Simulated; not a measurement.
According to plane-wave PAW PBEsol, LaNbN3 in the cubic perovskite structure (Pm-3m) relaxes to a = 4.063 Å. La has 12 nearest neighbours from 2.87 Å (cuboctahedral); Nb has 6 nearest neighbours from 2.03 Å (octahedral). Its formation energy from the elements is -1.02 eV/atom, with no fitted shifts.

Electronic character: metallic (no gap). Gap from PBEsol with spin–orbit coupling: none (metallic). The magnetic state found is non-magnetic (starting moments vanished).

An equation-of-state fit gives a bulk modulus of 207 GPa. The relaxed-ion elastic constants in GPa are C11 = 415, C12 = 106, C44 = 72.5. The elastic constants imply a Debye temperature near 533 K. The highest mode at Γ lies at 623 cm⁻¹.

The start of the workflow was typed in or built on a structure type; neither database checked (COD, Materials Project) lists it. Its standing as an ambient phase is unchecked. The cell was relaxed with PBEsol under the symmetry of its start. At this level the phase is dynamically unstable (imaginary phonons). The workflow began spin-polarised and lost its moments. As this level gives no gap, shear constants depend on the k-mesh and smearing (Fermi–Dirac, 0.1 eV here). As this level gives no gap, phonon frequencies hold no LO–TO term and depend on the k-mesh and smearing (Fermi–Dirac, 0.1 eV here). The references are the lowest solids computed at this level, not always the standard phases (solids in place of the gases). Spin–orbit coupling is left out wherever it is not named.

Potentials: the earlier of the program's two PAW sets. The files were generated under PBE; for other functionals the program regenerates the frozen cores, and for LDA and PBEsol the local potential too.
